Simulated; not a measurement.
The calculation used an electronic-structure code, DFT PBE, scalar-relativistic, plane waves, PAW. No spin polarisation.

A search for GeBi5O relaxed 27 candidates briefly (structure types from databases with the species swapped, cells proposed by chemical analogy and random cells on Wyckoff sites, of up to 14 atoms) and refined the best few.

Energies over the elements count from the elements' standard structures at the same level (O₂ as a molecule), with no fitted energy shifts.

Task: Which structure came out lowest?

Result: Space group P4/nmm (No. 129), tetragonal, a = 3.819 Å, c = 26.740 Å. Ge is surrounded by 4 O at 2.14 Å; Bi on its first site has 4 Bi at 3.25 Å, 4 Bi at 3.82 Å, 4 Ge at 3.98 Å and 1 Bi at 4.27 Å; around Bi on its second site lie 4 Bi at 3.25 Å and 8 Bi at 3.66–3.82 Å; Bi on its third site has 4 Bi at 3.34 Å, 8 Bi at 3.66–3.82 Å and 2 Bi at 4.16–4.27 Å; O is surrounded by 4 Ge at 2.14 Å and 4 O at 2.70 Å; 2 more sites not described. It came from a cell proposed by chemical analogy (P4/nmm). The next of the refined candidates lies 43 meV/atom higher. Its energy over the elements is −0.15 eV/atom, and it has no gap on the mesh. Its phonons weren't computed.

```
Ge Bi O
1.0
     3.81912    0.00000    0.00000
     0.00000    3.81912    0.00000
     0.00000    0.00000   26.73956
Ge Bi O
2 10 2
Direct
  0.50000 0.00000 0.03642
  0.00000 0.50000 0.96358
  0.50000 0.00000 0.85424
  0.00000 0.50000 0.14576
  0.50000 0.00000 0.21314
  0.00000 0.50000 0.30536
  0.50000 0.00000 0.37873
  0.00000 0.50000 0.46085
  0.00000 0.50000 0.78686
  0.50000 0.00000 0.69464
  0.00000 0.50000 0.62127
  0.50000 0.00000 0.53915
  0.00000 0.00000 0.00000
  0.50000 0.50000 0.00000
```

It is the lowest that this search found, not a proven ground state; larger cells weren't tried, and a mixture of other phases may lie lower. Spin–orbit coupling, which can matter for Bi, is left out. The runs of the search kept here took about 150 CPU minutes on Arm Neoverse V2, a shared host. Some structure types and database cells were kept out of the candidates from the start, so a known form may be missing.
